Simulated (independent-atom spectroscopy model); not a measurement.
X-ray reflectivity of CaF₂ / CeO₂ / SiO₂

Model calculation of the specular X-ray reflectivity by Parratt recursion with Névot-Croce roughness and Henke factors; no beam divergence or background; θ is the grazing angle of incidence, not 2θ. Photon energy 6930.3 eV; layers from the top.

```csv
layer,density (g/cm³),thickness (nm),roughness of its top (nm)
CaF₂,2.75,4.2,0.35
CeO₂,6.2,41.7,0.18
SiO₂,2.2,substrate,0.97
```

```csv
θ (°),log₁₀ R
0.07,-0.02
0.09,-0.02
0.11,-0.03
0.13,-0.03
0.15,-0.04
0.17,-0.04
0.19,-0.05
0.21,-0.06
0.23,-0.07
0.25,-0.09
0.27,-0.11
0.29,-0.13
0.31,-0.16
0.33,-0.21
0.35,-0.29
0.37,-0.43
0.39,-0.63
0.41,-0.84
0.43,-1.08
0.45,-1.30
0.47,-1.40
0.49,-1.61
0.51,-1.94
0.53,-2.06
0.55,-2.04
0.57,-2.23
0.59,-2.74
0.61,-3.10
0.63,-2.84
0.65,-2.85
0.67,-3.24
0.69,-4.15
0.71,-4.15
0.73,-4.01
0.75,-4.20
0.77,-3.67
0.79,-3.33
0.81,-3.33
0.83,-3.68
0.85,-4.05
0.87,-3.43
0.89,-3.11
0.91,-3.07
0.93,-3.25
0.95,-3.50
0.97,-3.35
0.99,-3.10
1.01,-3.01
1.03,-3.10
1.05,-3.30
1.07,-3.35
1.09,-3.19
1.11,-3.07
1.13,-3.09
1.15,-3.23
1.17,-3.37
1.19,-3.33
1.21,-3.21
1.23,-3.18
1.25,-3.26
```

The reflectivity stays below one half from 0.37° on. Away from its ends the grid shows 7 minima deeper than 0.02 in log₁₀ R, and log₁₀ R is -3.3 at 1.25°.
